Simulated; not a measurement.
Bi, first-principles data

Bi:
Space group Pm-3m (No. 221); a = b = c = 3.219 Å, α = β = γ = 90.00°

```tsv
atom	site	symmetry	x	y	z
Bi	1a	m-3m	0.0000	0.0000	0.0000
```

Space group Pm-3m (No. 221), simple cubic; conventional cell a = b = c = 3.219 Å, α = β = γ = 90.00°.

Method: PBEsol in a plane-wave PAW code. Geometry: relaxed at this level of theory. Other levels are named where they apply.

Cell and energy:

Volume per atom: 33.36 Å³
Density: 10.40 g/cm³

Electronic structure:

* **Electronic character**: metallic (no gap)
* **Density of states at the Fermi level**: 0.54 states/eV per atom (mean over ±0.08 eV)
* **Gap with spin–orbit coupling**: none (metallic)

Mechanics:

- Bulk modulus (Birch–Murnaghan fit): 53.4 GPa
- Pressure derivative B′: 4.8
- Elastic constants (relaxed ions, GPa): C11 = 130, C12 = 15.7, C44 = 5.7
- Mechanical stability: stable (all eigenvalues of C positive)
- Hill bulk and shear moduli: 53.7 and 17.5 GPa
- Young's modulus: 47.5 GPa
- Poisson's ratio: 0.35
- Debye temperature from the elastic constants: 135 K

The start of the workflow was typed in or built on a structure type; neither database checked (COD, Materials Project) lists it. It is not the phase usual at ambient conditions (space group No. 166). The PBEsol relaxation kept the symmetry of its start; whether a distortion lowers the energy is not shown. As this level gives no gap, shear constants depend on the k-mesh and smearing (Fermi–Dirac, 0.1 eV here). Spin–orbit coupling is left out wherever it is not named.

Potentials: the earlier of the program's two PAW sets. The files were generated under PBE; for other functionals the program regenerates the frozen cores, and for LDA and PBEsol the local potential too.
